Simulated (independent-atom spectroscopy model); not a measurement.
NdAsRuO: X-ray fluorescence

Material: NdAsRuO, density 7.847 g/cm³ (from a DFT-relaxed cell). Simulated primary fluorescence of a thick homogeneous sample (Sherman equation, xraylib cascade cross sections); no secondary enhancement or detector response. Only a fixed set of main lines is modelled (Kα, Kβ; from Sc Lℓ, Lη, Lα, Lβ1-4,6,15, Lγ1-3; from Gd Mα and Mβ, which are rough), and Siegbahn partners within 80 eV are merged at their weighted mean. Lines under 1 keV or 0.3 % are left out.

Input settings:

```yaml
task: "xrf"
elements: ["Nd", "As", "Ru", "O"]
counts: [1, 1, 1, 1]
density: 7.847   # g/cm^3
photon_energy: 17.479   # keV
incidence_angle: 90   # deg
take_off_angle: 30   # deg
```

Conditions: 17.479 keV photons, incidence 90°, take-off 30° from the surface.

| energy (keV) | assignment | relative intensity | depth (μm) |
| --- | --- | --- | --- |
| 5.228 | Nd Lα1,2 | 6.1 | 1.8 |
| 5.722 | Nd Lβ1 | 4.5 | 2.2 |
| 5.723 | Nd Lβ4 | 0.88 | 2.2 |
| 5.829 | Nd Lβ3 | 1.4 | 2.3 |
| 6.090 | Nd Lβ2,15 | 1.5 | 2.6 |
| 6.604 | Nd Lγ1 | 0.69 | 2.0 |
| 6.894 | Nd Lγ2,3 | 0.43 | 1.8 |
| 10.532 | As Kα1,2 | 100.0 | 4.5 |
| 11.724 | As Kβ1,3 | 18.5 | 5.7 |
| 11.864 | As Kβ2 | 0.70 | 5.8 |

The depth is the 1/e sampling depth of each line in this geometry.

Q: How do the shares of the listed intensity compare with the atomic fractions?

A: As: 88.5 % of the intensity, 25.0 % of the atoms; Nd: 11.5 % of the intensity, 25.0 % of the atoms. Excitation, fluorescence yield and absorption in the matrix differ from line to line. No peak is listed for Ru, O (not excited, outside the range or under the cut).
